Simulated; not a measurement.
PbI₂:
```cif
data_I4Pb2
_chemical_formula_sum 'Pb2 I4'
_space_group_name_H-M_alt 'P63mc'
_space_group_IT_number 186
_space_group_name_Hall 'P 6c -2c'
_cell_length_a 4.67411
_cell_length_b 4.67411
_cell_length_c 15.71613
_cell_angle_alpha 90.000
_cell_angle_beta 90.000
_cell_angle_gamma 120.000
loop_
_atom_site_label
_atom_site_type_symbol
_atom_site_symmetry_multiplicity
_atom_site_Wyckoff_symbol
_atom_site_fract_x
_atom_site_fract_y
_atom_site_fract_z
_atom_site_occupancy
Pb1 Pb 2 b 0.33333 0.66667 0.00000 1
I1 I 2 b 0.33333 0.66667 0.38169 1
I2 I 2 a 0.00000 0.00000 0.11831 1
```

Relaxed at zero pressure with DFT-PBE with PAW potentials.

**Question.** The volume is lowered by 9 % and shape and atoms relax at that volume. What pressure results, and how do the axes share the change?

**Answer.** 0.4 GPa; a -1.0 %, b -1.0 %, c -7.2 %; the energy rises by 4 meV/atom.

**Question.** The gap sampled on the k-mesh is 2.45 eV before. And after?

**Answer.** 2.35 eV.

**Question.** Give the new structure.

**Answer.** 
Space group P6₃mc (No. 186); a = b = 4.6284 Å, c = 14.5854 Å, α = β = 90.00°, γ = 120.00°

```tsv
atom	site	symmetry	x	y	z
Pb	2b	3m.	0.3333	0.6667	0.0000
I	2b	3m.	0.3333	0.6667	0.3717
I	2a	3m.	0.0000	0.0000	0.1283
```

The phase is kept; no other phase was compared at this pressure.

Space group P6_3mc. The workflow started from an entry of the Crystallography Open Database (COD), which files this formula under 4 space groups. It is not the phase usual at ambient conditions (space group No. 164). Symmetry was held in the PBE relaxation; its stability against distortions is not shown here. The volume lies over 15 % above that of the usual cell of this phase: another minimum, or an error of the functional. A crystal of weakly bound layers computed without a dispersion correction: the cell and the soft elastic constants depend strongly on that. Spin–orbit coupling is left out wherever it is not named.

Potentials: the later of the program's two PAW sets.
